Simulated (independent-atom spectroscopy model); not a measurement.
**Ion backscattering of Cs₂LiGdCl₆**

Material: Cs₂LiGdCl₆, density 3.513 g/cm³ (from a DFT-relaxed cell). Simulated ion backscattering from a thin film (Rutherford cross sections with L'Ecuyer screening, mean atomic weights, no energy loss or resonances); ideal resolution, and atoms about as light as the ion give no peak.

Conditions: 0.2 MeV ¹H ions, scattering angle 165°.

```
energy (keV)  assignment  relative intensity  kinematic factor  cross section (b/sr)
       112.6          Li                0.15            0.5628                 0.289
       178.9          Cl                29.8            0.8943                  9.57
       194.1          Cs               100.0            0.9706                  96.2
       195.0          Gd                66.9            0.9751                   129
```

Question: How do the shares of the listed intensity compare with the atomic fractions?

Answer: Cs: 50.8 % of the intensity, 20.0 % of the atoms; Gd: 34.0 % of the intensity, 10.0 % of the atoms; Cl: 15.2 % of the intensity, 60.0 % of the atoms; Li: 0.1 % of the intensity, 10.0 % of the atoms. The Rutherford cross section grows roughly as Z².
